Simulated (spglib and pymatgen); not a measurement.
A powder of AlAs is hexagonal.

Simulated powder pattern, Cu Kα, λ = 1.54184 Å (kinematic, ideal powder, no thermal factors, no anomalous dispersion; the 18 strongest lines at most, above 1 %, up to 2θ = 90°):

| 2θ (°) | I/Imax (%) |
|---|---|
| 25.70 | 68 |
| 27.11 | 48 |
| 29.12 | 100 |
| 37.70 | 30 |
| 45.32 | 57 |
| 49.17 | 59 |
| 52.82 | 8.9 |
| 53.61 | 42 |
| 54.77 | 17 |
| 60.37 | 7.3 |
| 69.08 | 21 |
| 72.09 | 6.9 |
| 73.74 | 14 |
| 74.71 | 6.0 |
| 77.63 | 15 |
| 78.61 | 6.7 |
| 83.71 | 9.3 |
| 86.55 | 23 |

### Question
Assign Miller indices and find the cell.

### Answer
Centring P, a = b = 4.0024 Å, c = 6.5778 Å, α = β = 90.00°, γ = 120.00°. Lines: 25.70° (1 0 -1 0), 27.11° (0002), 29.12° (1 0 -1 1), 37.70° (1 0 -1 2), 45.32° (1 1 -2 0), 49.17° (1 0 -1 3), 52.82° (2 0 -2 0), 53.61° (1 1 -2 2), 54.77° (2 0 -2 1), 60.37° (2 0 -2 2), 69.08° (2 0 -2 3), 72.09° (2 1 -3 0), 73.74° (2 1 -3 1), 74.71° (1 1 -2 4), 77.63° (1 0 -1 5), 78.61° (2 1 -3 2), 83.71° (3 0 -3 0), 86.55° (2 1 -3 3). The structure behind the pattern has space group P6₃mc (No. 186); the lines alone need not fix it.

Coordinates from mp-8881 of the Materials Project (computed, not measured). By spglib and pymatgen, symprec 0.01 Å.
